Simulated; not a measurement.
## Si2SnSe6: course of a relaxation

Level of theory: DFT PBEsol, scalar-relativistic, plane waves, PAW. (420 eV cutoff, 6×6×6 k-mesh, Gaussian smearing of 0.01 eV, no spin polarisation)

What was changed: 2 of 3 Sn sites taken by Si, cell and atoms relaxed.

Command:

```bash
dft run input.yaml --threads 2 --pin off --max-ram 5120MiB --backend cpu --events-out ev --progress --plain --runs-dir out
```

Input:

```yaml
crystal:
  lattice:
    - [0.0, 0.0, -6.2289275625]
    - [-5.3742060187, -3.1027992916, 0.0]
    - [0.0, 6.2055985832, 0.0]
  atoms:
    - { symbol: Si, position: [1.0, 0.0, 0.0] }
    - { symbol: Sn, position: [1.0, 0.3333333333, 0.6666666667] }
    - { symbol: Si, position: [1.0, 0.6666666667, 0.3333333333] }
    - { symbol: Se, position: [0.238242476, 0.3333333333, 0.3333333333] }
    - { symbol: Se, position: [0.238242476, 0.6666666667, 1.0] }
    - { symbol: Se, position: [0.238242476, 1.0, 0.6666666667] }
    - { symbol: Se, position: [0.761757524, 0.6666666667, 0.6666666667] }
    - { symbol: Se, position: [0.761757524, 1.0, 0.3333333333] }
    - { symbol: Se, position: [0.761757524, 0.3333333333, 1.0] }
basis:
  ecutwfc: 420
kpoints:
  mp_grid: { grid: [6, 6, 6] }
hamiltonian:
  xc: pbesol
scf:
  occupations: { method: gaussian, width: 0.01 }
output:
  forces: true
  stress: true
  eigenvalues: true
relax:
  adjacent_minimum: "off"
  f_tol: 0.015
  max_steps: 60
  cell: { stress_tol: 0.15 }
```

F is the free energy. Steps run on the plane waves of an earlier cell, but the last one, and at times one on the way, on a freshly chosen basis, so a repeated geometry can differ a little in energy.

Steps:

| step | F − F(1) (eV) | largest force component (eV/Å) | V (Å³/atom) | P (GPa) |
| --- | --- | --- | --- | --- |
| 1 | 0.0000 | 1.604 | 23.082 | 1.47 |
| 2 | -0.6909 | 0.421 | 23.313 | -1.61 |
| 3 | -0.7423 | 0.135 | 23.626 | -0.17 |
| 4 | -0.7588 | 0.010 | 23.336 | 0.10 |
| 5 | -0.7591 | 0.010 | 23.336 | 0.10 |

Relaxed structure:

```cif
data_structure
_symmetry_space_group_name_H-M 'P 1'
_symmetry_Int_Tables_number 1
_cell_length_a 6.2998
_cell_length_b 6.2045
_cell_length_c 6.2045
_cell_angle_alpha 120.000
_cell_angle_beta 90.000
_cell_angle_gamma 90.000
_cell_volume 210.02
loop_
_atom_site_label
_atom_site_type_symbol
_atom_site_fract_x
_atom_site_fract_y
_atom_site_fract_z
_atom_site_occupancy
Si1 Si 0.00000 0.00000 0.00000 1
Sn1 Sn 0.00000 0.33333 0.66667 1
Si2 Si 0.00000 0.66667 0.33333 1
Se1 Se 0.23465 0.33333 0.30672 1
Se2 Se 0.23465 0.69328 0.02661 1
Se3 Se 0.23465 0.97339 0.66667 1
Se4 Se 0.76535 0.69328 0.66667 1
Se5 Se 0.76535 0.97339 0.30672 1
Se6 Se 0.76535 0.33333 0.02661 1
```

Symmetry: P-31m, No. 162, trigonal system. Conventional cell: a = 6.204 Å, b = 6.204 Å, c = 6.300 Å, α = 90.00°, β = 90.00°, γ = 120.00°. Around Si (site symmetry 32) lie 6 Se at 2.48 Å. Sn (site symmetry -3m) is surrounded by 6 Se at 2.68 Å. Se (site symmetry m) is surrounded by 2 Si at 2.48 Å and 1 Sn at 2.68 Å.

The run converged. The run took 32 s on 2 threads of AMD EPYC 9R45 (Zen 5), with other jobs on the host, peak memory 0.85 GiB.